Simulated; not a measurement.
# Collinear states of Co3Ir

The calculation used an electronic-structure code, DFT r2SCAN, scalar-relativistic, plane waves, PAW.

```
CELL_PARAMETERS angstrom
2.60879 0.00000 0.00000
-1.30439 2.25928 0.00000
0.00000 0.00000 8.12681
ATOMIC_POSITIONS crystal
Co 0.00000 0.00000 0.00000
Co 0.66667 0.33333 0.76162
Co 0.66667 0.33333 0.23838
Ir 0.00000 0.00000 0.50000
```

The plane-wave cutoff is 500 eV and the Γ-centred k-mesh is 18×18×6. The occupation rule is Gaussian smearing, 0.1 eV and the list of starting moments (μB, in atom order) is 3 3 3 1. The check for lower electronic states after the SCF is off.

All runs keep this geometry, which isn't relaxed for the lowest state (largest force there 0.032 eV/Å, pressure -0.9 GPa; forces reach 0.76 eV/Å in another state) and needn't be a stable compound; relaxing each order would shift the differences by some 51 meV/atom, going by the pressures and a bulk modulus of about 150 GPa. Signs run over the atoms with starting moments. Spin–orbit coupling is left out, which for heavy magnetic ions can matter as much as these differences. r2SCAN tends to overstate moments in metals. Site moments are spin moments in atom-centred spheres that scale with the neighbour distance. The states are those that the runs reached from these starts; a lower one can exist.

Question: Starts tried: no spin; ferromagnetic; ferrimagnetic in the cell, signs +--+. Which state comes out lowest, and what are the moments?

Answer: The lowest state is ferromagnetic, reached from the start “ferromagnetic”, with site moments (μB) Co +1.99, Co +2.03 (×2), Ir +0.45.

```csv
start,ends,energy above lowest (meV/atom),site moments (μB),gap on mesh (eV),P (GPa)
no spin,non-magnetic,448,none over 0.05,metal,-14.3
ferromagnetic,ferromagnetic,0.00,"Co +1.99, Co +2.03 (×2), Ir +0.45",metal,-0.9
"ferrimagnetic in the cell, signs +--+",ferrimagnetic,210,"Co +1.41, Co -1.97 (×2), Ir -0.63",metal,0.6
```

Cost: 3 runs of about 4.7 core-minutes in all, on AMD EPYC 9R45 (Zen 5) (shared hosts).